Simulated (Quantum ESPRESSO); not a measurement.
```
CELL_PARAMETERS angstrom
      0.00000     5.75597     5.75597
      5.75597     0.00000     5.75597
      5.75597     5.75597     0.00000
ATOMIC_POSITIONS crystal
  Cs 0.75000 0.75000 0.75000
  Cs 0.25000 0.25000 0.25000
  Na 0.50000 0.50000 0.50000
  Y  0.00000 0.00000 0.00000
  Br 0.76006 0.23994 0.23994
  Br 0.23994 0.76006 0.76006
  Br 0.23994 0.76006 0.23994
  Br 0.76006 0.23994 0.76006
  Br 0.23994 0.23994 0.76006
  Br 0.76006 0.76006 0.23994
```
The cell was made here from a computed Materials Project entry: Br5 and its equivalents moved by 0.04 Å along (-1.00, 0.00, 0.00), space group kept. The parent is Cs2NaYBr6 in Fm-3m; whether this form has been observed was not checked. Stability against distortions was not tested. The run has no spin polarisation.

A lattice sum over point charges, one formal value an element (Cs +1, Na +1, Y +3, Br -1), with no Sternheimer factor, costs far less than a self-consistent run. Taken along the main axis of each site's self-consistent tensor, it gives:

```tsv
site	V along that axis, point charges (a.u.)
Br (atoms 5, 6, 7, 8, 9, 10)	0.037
```

Task: How do the values of the PAW reconstruction of the field gradient on a scalar-relativistic PBE ground state (a modified build of Quantum ESPRESSO, JTH datasets) compare?

Result: 
```csv
site,"Vzz, PAW (a.u.)",PAW over point charges
Br,0.946,26
```
  Cores are frozen. Against all-electron runs on small test molecules, this scheme's |Vzz| missed by −5 % on Br.
